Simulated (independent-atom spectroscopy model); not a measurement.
Simulated ion backscattering from a thin film (Rutherford cross sections with L'Ecuyer screening, mean atomic weights, no energy loss or resonances); ideal resolution, and atoms about as light as the ion give no peak. Conditions: 0.3 MeV ¹H ions, scattering angle 170°.

Q: Which composition gives this spectrum?

```
energy (keV)  relative intensity
       260.2                 4.7
       289.1                51.5
       292.7               100.0
```

In this model the signal per atom, relative to the largest, is 0.0467 for the peak at 260.2, 0.515 for the peak at 289.1, 1.00 for the peak at 292.7.

A. Dy₂Si₂Ag
B. Dy₂Si₃Ag
C. DySiAg
D. DySi₂Ag₂

A: C. Assignments: 260.2 Si, 289.1 Ag, 292.7 Dy. Intensity over signal per atom gives Si 4.7/0.0467 ≈ 100, Ag 51.5/0.515 ≈ 100, Dy 100.0/1.00 ≈ 100, in the ratio 1 : 1 : 1.
